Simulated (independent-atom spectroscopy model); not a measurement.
Calculated: refractive index n = 1 − δ + i β from Henke atomic scattering factors, independent atoms; the tables cover 30 eV to 30 keV.

The intended calculation: Th₂NiC₂, density 10.401 g/cm³, photon energy 524.9 eV.

Question: The run returned δ = 2.094e+00 and β = 1.659e+00. What was wrong with the input?

Answer: The density was typed in kg/m³, 1000 times too large, and δ and β scale with it. The sound input gives δ = 2.094e-03 and β = 1.659e-03. The typed input was:

```yaml
formula: Th2NiC2
density: 10401   # g/cm3
photon_energy: 524.9   # eV
```
